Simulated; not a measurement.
K2GaAgF6 in space group Fm-3m (No. 225; K on 8c, Ga on 4a, Ag on 4b, F on 24e) under volume change, r²SCAN in a plane-wave PAW code, atoms relaxed in a fixed cubic cell at each volume.

```tsv
V (Å³/atom)	E − E(relaxed) (meV/atom)	P (GPa)	gap on the k-mesh (eV)
14.009	27.8	7.12	2.74
14.471	11.5	4.27	2.77
14.933	2.7	1.93	2.80
15.395	0.0	0.00	2.84
15.857	2.4	-1.58	2.88
16.319	8.8	-2.86	2.92
16.781	18.6	-3.91	2.97
```

Task: What does a third-order Birch–Murnaghan fit give for V₀, B₀ and B′?

Result: V₀ = 15.40 Å³/atom, B₀ = 57.9 GPa, B′ = 5.6.

Task: How does the gap respond to pressure near equilibrium?

Result: dE_g/d ln V ≈ 1.3 eV, so dE_g/dP = −(dE_g/d ln V)/B₀ ≈ -22 meV/GPa (for the gap sampled on this mesh).

The workflow started from a Materials Project entry (that database holds measured and hypothetical structures alike); the Crystallography Open Database copy checked does not list it. Whether it is the stable phase at ambient conditions was not checked. The r²SCAN relaxation kept the symmetry of its start; its stability against distortions is not shown here. No spin polarisation was allowed. Scalar-relativistic: spin–orbit coupling is off unless named, which matters more the heavier the elements.

Potentials: the later of the program's two PAW sets.
